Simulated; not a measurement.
A starting guess for MgCdO2:

```
CELL_PARAMETERS angstrom
      3.38821     0.00000     0.00000
     -1.69411     2.93428     0.00000
      0.00000     0.00000     5.26820
ATOMIC_POSITIONS crystal
  Cd 0.33333 0.66667 0.00000
  O  0.33333 0.66667 0.38500
  Mg 0.66667 0.33333 0.50000
  O  0.66667 0.33333 0.88500
```

**Question.** What pressure and largest force component does PBE in a plane-wave PAW code find here?

**Answer.** 17.8 GPa and 2.96 eV/Å.

**Question.** Cell and atoms are relaxed under the start's symmetry. What changes?

**Answer.** The volume grows by 10.6 % and the energy changes by -165 meV/atom; space group P3m1. Structure at the end of this first relaxation, on a coarse k-mesh:
```
CELL_PARAMETERS angstrom
      3.43668     0.00000     0.00000
     -1.71834     2.97625     0.00000
      0.00000     0.00000     5.66514
ATOMIC_POSITIONS crystal
  Cd 0.33333 0.66667 0.01178
  O  0.33333 0.66667 0.40505
  Mg 0.66667 0.33333 0.50266
  O  0.66667 0.33333 0.85051
```

The start of the workflow was typed in or built on a structure type; neither database checked (COD, Materials Project) lists it. Its standing as an ambient phase is unchecked. The cell was relaxed with PBE under the symmetry of its start; its stability against distortions is not shown here.

Potentials: the earlier of the program's two PAW sets.
